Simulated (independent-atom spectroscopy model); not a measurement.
**Angle-resolved photoemission from 2.6 nm GaAs on MgO**

Simulated: angle-resolved photoelectron peak ratio of a uniform film on a substrate, with effective attenuation lengths from TPP-2M inelastic mean free paths (nominal band gaps) corrected for elastic scattering by the single-scattering albedo, Dirac-Hartree-Slater cross sections, magic-angle geometry in the dipole approximation. Angles are from the surface normal. Film GaAs (4.9 g/cm³) on MgO (3.58 g/cm³), photon energy 1486.7 eV, peaks Ga 2p3/2 (film) and Mg 1s (substrate).

Attenuation lengths: 0.858 nm for the film peak in the film, 0.558 nm for the substrate peak in the film and 0.545 nm in the substrate.

The ratio is R = R∞·[1 − exp(−d/(L_f cos θ))]/exp(−d/(L_s cos θ)), with L_f and L_s the first two lengths and R∞ = 1.117 the ratio of the bulk signals, which holds the third.

```
emission angle (°)  film/substrate ratio
                 0                   113
                10                   121
                20                   153
                30                   236
```
